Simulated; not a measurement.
LiSiN in space group P6_3mc (No. 186; Li on 2b, Si on 2a, N on 2b), plane-wave PAW PBEsol. The conduction-band minimum lies at M, with 3 equivalent valleys. Second derivatives d²E/dk² of the lowest band at one valley (eV·Å²), along Cartesian directions:

```json
[
 {"direction": "[100]", "d²E/dk²": "8.491"},
 {"direction": "[010]", "d²E/dk²": "15.14"},
 {"direction": "[001]", "d²E/dk²": "4.855"},
 {"direction": "[110]", "d²E/dk²": "12.47"},
 {"direction": "[101]", "d²E/dk²": "6.681"},
 {"direction": "[011]", "d²E/dk²": "9.893"}
]
```

Q: Find the principal effective masses, the density-of-states mass and the conductivity mass.

A: Off-diagonal terms follow from H_xy = H[110] − (H_xx + H_yy)/2, and m*/mₑ = 7.620 eV·Å² over each eigenvalue: 0.50, 0.90, 1.6. One valley's DOS mass (m₁m₂m₃)^(1/3) = 0.89, conductivity mass 3/(Σ 1/mᵢ) = 0.80 mₑ. At this valley symmetry makes the off-diagonal terms vanish; the small values left by the table are numerical and do not change these masses.

Q: What effective density of states Nc follows at 300 K for parabolic valleys of this lowest band alone?

A: Nc = 2.509e19 × 3 × (0.89)^(3/2) ≈ 6.3e19 cm⁻³. A second conduction band lies only 3.5 meV higher at M, well within kT at 300 K, so the crystal's full Nc is substantially larger; the masses above also describe the lowest band only.

The start of the workflow was typed in or built on a structure type; neither database checked (COD, Materials Project) lists it. Whether it is the stable phase at ambient conditions was not checked. The cell was relaxed with PBEsol under the symmetry of its start; whether a distortion lowers the energy is not shown.

Potentials: the earlier of the program's two PAW sets. The files were generated under PBE; for other functionals the program regenerates the frozen cores, and for LDA and PBEsol the local potential too.

Edges and masses are those of Kohn–Sham bands, whose gap is no quasiparticle gap.
